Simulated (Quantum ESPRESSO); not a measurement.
```
CELL_PARAMETERS angstrom
      4.91656     0.00000     0.00000
     -2.45828     4.25787     0.00000
      0.00000     0.00000     5.43163
ATOMIC_POSITIONS crystal
  Si 0.00000 0.46880 0.33333
  Si 0.53120 0.53120 0.00000
  Si 0.46880 0.00000 0.66667
  O  0.14454 0.73144 0.54782
  O  0.26856 0.41310 0.21449
  O  0.58690 0.85546 0.88115
  O  0.73144 0.14454 0.45218
  O  0.41310 0.26856 0.78551
  O  0.85546 0.58690 0.11885
```
The cell comes from the Materials Project (a computed structure). It is SiO2 in P3₂21. Stability against distortions was not tested. Forces on the atoms reach 0.13 eV/Å at this level.

A lattice sum over point charges, one formal value an element (Si +4, O -2), with no Sternheimer factor, costs far less than a self-consistent run. Taken along the main axis of each site's self-consistent tensor, it gives:

```csv
site,"V along that axis, point charges (a.u.)"
"Si (atoms 1, 2, 3)",-0.024
"O (atoms 4, 5, 6, 7, 8, 9)",0.414
```

### Question
How do the values of the PAW reconstruction of the field gradient on a scalar-relativistic PBE ground state (a modified build of Quantum ESPRESSO, JTH datasets) compare?

### Answer
```json
[
 {"site": "Si", "Vzz, PAW (a.u.)": "0.084", "PAW over point charges": "-3.5"},
 {"site": "O", "Vzz, PAW (a.u.)": "0.926", "PAW over point charges": "2.2"}
]
```
Along that axis the sign differs on Si.  Cores are frozen. Against all-electron runs on small test molecules, this scheme's |Vzz| missed by −6 % on Si, −2 to +6 % on O.
